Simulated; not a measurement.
Values for one crystal, relaxed and computed with DFT-PBE with PAW potentials; other levels are named.

* **Volume per atom**: 10.17 Å³
* **Electronic character**: metallic (no gap)
* **Formation energy from the elements (no fitted shifts)**: -0.83 eV/atom
* **Density of states at the Fermi level**: 0.14 states/eV per atom (mean over ±0.08 eV)
* **Pressure derivative B′**: 4.0
* **Bulk modulus (Birch–Murnaghan fit)**: 250 GPa

Task: Which compound is it?
A. TiS2, CdI2 type
B. CdO, rock salt
C. TiC, rock salt
D. TiSi2, Cmcm (Ti on 4c, Si on 4c, Si on 4c)

Result: C, TiC, rock salt

Space group Fm-3m (rock salt). The cell was relaxed with PBE under the symmetry of its start. The run is not spin-polarised. The references are the lowest solids computed at this level, not always the standard phases.

Potentials: the earlier of the program's two PAW sets.
